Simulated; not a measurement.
CdSe:
```
CdSe
1.0
    0.00000     2.86865     2.86865
    2.86865     0.00000     2.86865
    2.86865     2.86865     0.00000
Se Cd
1 1
Direct
  0.00000   0.00000   0.00000
  0.50000   0.50000   0.50000
```

Relaxed with PBE. Special points in fractions of this cell's reciprocal vectors: Γ (0.000, 0.000, 0.000); X (0.500, 0.000, 0.500); U (0.625, 0.250, 0.625); K (0.375, 0.375, 0.750); L (0.500, 0.500, 0.500); W (0.500, 0.250, 0.750).

Task: List the band energies nearest the Fermi level at these points for PBE with spin–orbit coupling in a plane-wave PAW code.

Result: In eV from the Fermi level; about four levels below and three above (degenerate sets whole), none deeper than 8.9 eV; points with the same levels are listed once.

```json
[
 {"k": "Γ", "below": "-0.52 -0.52 -0.52 -0.52", "above": "0.07 0.07 8.61 8.61 8.61 8.61"},
 {"k": "X", "below": "-1.98 -1.98 -0.48 -0.48", "above": "5.44 5.44 9.67 9.67"},
 {"k": "U", "below": "-3.57 -3.57 -1.44 -1.44", "above": "1.45 1.45 6.20 6.20"},
 {"k": "L", "below": "-4.98 -4.98 -0.20 -0.20", "above": "0.03 0.03 2.97 2.97"},
 {"k": "W", "below": "-3.15 -3.15 -3.04 -3.04", "above": "2.88 2.88 5.79 5.79"}
]
```

Space group Fm-3m (rock salt). This is a known high-pressure phase of the composition, computed here at zero pressure and temperature. The PBE relaxation kept the symmetry of its start; of distortions, only those at the zone centre were tested.

Potentials: the later of the program's two PAW sets.
